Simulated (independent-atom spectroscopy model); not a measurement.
Angle-resolved photoemission from 2 nm LiNbO₃ on InP

Model calculation of the angle-resolved photoelectron peak ratio of a uniform film on a substrate, with effective attenuation lengths from TPP-2M inelastic mean free paths (nominal band gaps) corrected for elastic scattering by the single-scattering albedo, Dirac-Hartree-Slater cross sections, magic-angle geometry in the dipole approximation. Angles are from the surface normal. Film LiNbO₃ (4.47 g/cm³) on InP (4.81 g/cm³), photon energy 1486.7 eV, peaks O 1s (film) and In 3d5/2 (substrate).

Attenuation lengths: 1.69 nm for the film peak in the film, 1.82 nm for the substrate peak in the film and 1.98 nm in the substrate.

The ratio is R = R∞·[1 − exp(−d/(L_f cos θ))]/exp(−d/(L_s cos θ)), with L_f and L_s the first two lengths and R∞ = 0.5238 the ratio of the bulk signals, which holds the third.

```
emission angle (°)  film/substrate ratio
                 0                  1.09
                10                  1.11
                20                  1.20
                30                  1.38
                40                  1.72
                45                  2.00
                50                  2.42
                55                  3.09
```
